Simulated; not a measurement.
**How the vibrations of CuSn change with volume**

Level of theory: DFT LDA, scalar-relativistic, plane waves, PAW. Plane waves to 420 eV; Γ-centred k mesh 12×12×8; Fermi-Dirac smearing of 0.15 eV. No spin polarisation. Phonons by linear response, acoustic sum rule imposed.

The cell, relaxed at this level:
```
Cu Sn
1.0
     4.07400    0.00000    0.00000
    -2.03700    3.52819    0.00000
     0.00000    0.00000    4.92797
Cu Sn
2 2
Direct
  0.00000 0.00000 0.00000
  0.00000 0.00000 0.50000
  0.33333 0.66667 0.25000
  0.66667 0.33333 0.75000
```

In a metal, frequencies depend on the k mesh and the smearing, soft modes most.

Cells at 0.98 and 1.02 times the equilibrium volume were relaxed in shape and atoms as far as symmetry leaves them free; γ = −d ln ν / d ln V, modes matched by rank.

Question: Give the optical frequencies at Γ (cm⁻¹) at the three volumes and the mode Grüneisen parameters.

Answer:
```json
{"0.98 V": "125", "V": "119", "1.02 V": "114", "γ": "2.40", "degeneracy": "2"}
{"0.98 V": "127", "V": "122", "1.02 V": "116", "γ": "2.17", "degeneracy": "1"}
{"0.98 V": "139", "V": "133", "1.02 V": "127", "γ": "2.29", "degeneracy": "2"}
{"0.98 V": "141", "V": "135", "1.02 V": "130", "γ": "2.13", "degeneracy": "1"}
{"0.98 V": "199", "V": "190", "1.02 V": "182", "γ": "2.14", "degeneracy": "2"}
{"0.98 V": "254", "V": "243", "1.02 V": "232", "γ": "2.27", "degeneracy": "1"}
```

Question: What pressures hold the two strained cells, and what bulk modulus follows?

Answer: 2.14 GPa at 0.98 V and -1.90 GPa at 1.02 V, so B = −dP/d ln V ≈ 101 GPa.

Wall-clock times, where recorded: LDA fixed-volume relaxation (2 runs, 4 atoms), 23 to 26 s each; LDA cell relaxation (4 atoms), 35 s; LDA phonon run (3 runs), 3.7 to 7.9 min each. They ran on 2 threads of various AMD EPYC, Arm Neoverse and Intel Xeon processors. This isn't a like-for-like benchmark. The hosts were shared with other jobs. The program was a development build.
